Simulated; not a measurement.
CsSnI$_{3}$:
Space group Pnma (No. 62); a = 8.7777 Å, b = 12.2379 Å, c = 8.3802 Å, α = β = γ = 90.00°

```json
[
 {"atom": "Cs", "site": "4c", "symmetry": ".m.", "x": "0.0679", "y": "0.7500", "z": "0.4762"},
 {"atom": "Sn", "site": "4a", "symmetry": "-1", "x": "0.0000", "y": "0.0000", "z": "0.0000"},
 {"atom": "I", "site": "4c", "symmetry": ".m.", "x": "0.0021", "y": "0.2500", "z": "0.0631"},
 {"atom": "I", "site": "8d", "symmetry": "1", "x": "0.2030", "y": "0.0319", "z": "0.6992"}
]
```

Relaxed at zero pressure with plane-wave PAW PBEsol.

### Question
The volume is raised by 3 % and shape and atoms relax at that volume. What pressure results, and how do the axes share the change?

### Answer
-0.4 GPa; a 0.7 %, b 0.8 %, c 1.4 %; the energy rises by 2 meV/atom.

### Question
The gap sampled on the k-mesh is 0.55 eV before. And after?

### Answer
0.59 eV.

### Question
Give the new structure.

### Answer

Space group Pnma (No. 62); a = 8.843 Å, b = 12.334 Å, c = 8.501 Å, α = 90.00°, β = 90.00°, γ = 90.00°

| atom | site | symmetry | x | y | z |
|---|---|---|---|---|---|
| Cs | 4c | .m. | 0.0632 | 0.7500 | 0.4791 |
| Sn | 4a | -1 | 0.0000 | 0.0000 | 0.0000 |
| I | 4c | .m. | 0.0045 | 0.2500 | 0.0586 |
| I | 8d | 1 | 0.2076 | 0.0308 | 0.7048 |

The phase is kept; no other phase was compared at this pressure.

Symmetry was held in the PBEsol relaxation. Scalar-relativistic: spin–orbit coupling is off unless named, which matters more the heavier the elements.

Potentials: the later of the program's two PAW sets.
